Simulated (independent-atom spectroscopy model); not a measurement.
Simulated ion backscattering from a thin film (Rutherford cross sections with L'Ecuyer screening, mean atomic weights, no energy loss or resonances); ideal resolution, and atoms about as light as the ion give no peak. Conditions: 2 MeV ⁴He ions, scattering angle 165°.

Q: Every element of the compound shows at least one peak. Which elements are present, and in what ratio?

| energy (keV) | relative intensity |
| --- | --- |
| 433 | 1.4 |
| 1501 | 35.3 |
| 1697 | 100.0 |

In this model the signal per atom, relative to the largest, is 0.0108 for the peak at 433, 0.353 for the peak at 1501, 1.00 for the peak at 1697.

A: Mn₃B₄Mo₃. Assignments: 433 B, 1501 Mn, 1697 Mo. Intensity over signal per atom gives B 1.4/0.0108 ≈ 130, Mn 35.3/0.353 ≈ 100, Mo 100.0/1.00 ≈ 100, in the ratio 4 : 3 : 3.
